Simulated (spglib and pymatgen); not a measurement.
YB2: one structure

```
YB2
1.0
    3.30084     0.00000     0.00000
   -1.65042     2.85861     0.00000
    0.00000     0.00000     3.86250
Y B
1 2
Cartesian
  0.00000   0.00000   0.00000
  0.00000   1.90574   1.93125
  1.65042   0.95287   1.93125
```

Q: Give the reciprocal lattice vectors (with 2π) and the volume of the Brillouin zone.

A: rows in 1/Å:
```
1.9035  1.0990  0.0000
0.0000  2.1980  0.0000
0.0000  0.0000  1.6267
```

Zone volume 6.806 Å⁻³.

Q: How many irreducible k-points remain of a Γ-centred 11×11×9 mesh, with time reversal?

A: 80 of 1089.

Coordinates from mp-1542 of the Materials Project (computed, not measured). Analysis: spglib and pymatgen, 0.01 Å.
